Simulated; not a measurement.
One crystal and one scan (energy against volume) at two levels, PBE (plane waves to 420 eV, PAW, scalar-relativistic) and r2SCAN (plane waves to 500 eV, PAW, scalar-relativistic), each from its own relaxed cell and on its own mesh. The cell shown is that of PBE.

MoP (WC type, space group P-6m2)

```yaml
crystal:
  lattice:
    - [3.24080, 0.00000, 0.00000]
    - [-1.62040, 2.80662, 0.00000]
    - [0.00000, 0.00000, 3.19537]
  atoms:
    - { symbol: Mo, position: [0.00000, 0.00000, 0.00000] }
    - { symbol: P, position: [0.66667, 0.33333, 0.50000] }
```

E(V) scan at fixed shape, V₀ the volume above. Symmetry pins the atoms to their sites.

E stands for the smeared free energy. MoP is run without spin polarisation. MoP was relaxed with its symmetry unable to fall. With the shape held, the modulus is that of even scaling; a crystal free to change shape is softer. Percentages come from the unrounded values. Both scans cover V/V₀ from 0.940 to 1.060.

| quantity | PBE | r2SCAN | PBE − r2SCAN |
|---|---|---|---|
| Lattice constant a (Å) | 3.241 | 3.235 | +0.006 (+0.2 %) |
| Lattice constant c (Å) | 3.195 | 3.182 | +0.013 (+0.4 %) |
| Relaxed volume (Å³/atom) | 14.53 | 14.42 | +0.11 (+0.8 %) |
| Pressure at the smallest volume (GPa) | 15.8 | 16.5 | -0.7 (-4 %) |
| Energy cost of the largest compression (meV/atom) | 41 | 42 | -1 (-3 %) |
| Energy cost of the largest expansion (meV/atom) | 33 | 34 | -1 (-4 %) |
| Bulk modulus at fixed cell shape B₀ (third-order Birch-Murnaghan fit) (GPa) | 222.9 | 232.9 | -10.0 (-4.3 %) |
| Pressure derivative B₀′ (fit) | 4.4 | 4.4 | 0.0 |
| Pressure for 5 % compression (fit) (GPa) | 12.8 | 13.4 | -0.6 (-4 %) |

PBE gives the higher value for: lattice constant c; relaxed volume. PBE gives the lower value for: pressure at the smallest volume; bulk modulus at fixed cell shape B₀; pressure for 5 % compression. They agree on: lattice constant a (within 0.2 %); pressure derivative B₀′ (within 1.5 %).

ΔE (meV/atom), each from the relaxed starting cell of its own level:

```json
[
 {"V/V₀": "0.940", "PBE": "41", "r2SCAN": "42"},
 {"V/V₀": "0.952", "PBE": "25", "r2SCAN": "26"},
 {"V/V₀": "0.964", "PBE": "14", "r2SCAN": "15"},
 {"V/V₀": "0.976", "PBE": "6", "r2SCAN": "6"},
 {"V/V₀": "0.988", "PBE": "1", "r2SCAN": "2"},
 {"V/V₀": "1.000", "PBE": "0", "r2SCAN": "0"},
 {"V/V₀": "1.012", "PBE": "1", "r2SCAN": "1"},
 {"V/V₀": "1.024", "PBE": "6", "r2SCAN": "6"},
 {"V/V₀": "1.036", "PBE": "12", "r2SCAN": "13"},
 {"V/V₀": "1.048", "PBE": "21", "r2SCAN": "22"},
 {"V/V₀": "1.060", "PBE": "33", "r2SCAN": "34"}
]
```

(A scan under strain: stresses follow from slopes of the energy per volume, elastic moduli from its curvatures.)
